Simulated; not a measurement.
Polymorphs of B, each relaxed with DFT-r²SCAN with PAW potentials:

A: fcc (Cu type) (Fm-3m), a = b = c = 2.855 Å, α = β = γ = 90.00°

B: diamond (Fd-3m), a = b = c = 4.0525 Å, α = β = γ = 90.00°

E: α-B12 (R-3m), a = 4.898 Å, b = 4.898 Å, c = 12.513 Å, α = 90.00°, β = 90.00°, γ = 120.00°

Put the candidates in order of energy per atom at 0 K, lowest first, for r²SCAN.

E (+0 meV/atom), B (+996 meV/atom), A (+1462 meV/atom)

Give each one's gap.

A no gap; B no gap; E 1.60 eV.

Constructed cells (a structure type filled with these elements, in neither database checked): A. Typed or built starts, not in the databases checked: B. Not the usual ambient phase: A; B. Unstable at this level: A; B. All cells were relaxed under the symmetry of their starts (and spin orders); stability against distortions was not tested throughout.

Energies hold the estimated change up to a 700 eV cutoff; steps of a few meV lie near the error of the meshes.

Potentials: the earlier of the program's two PAW sets.
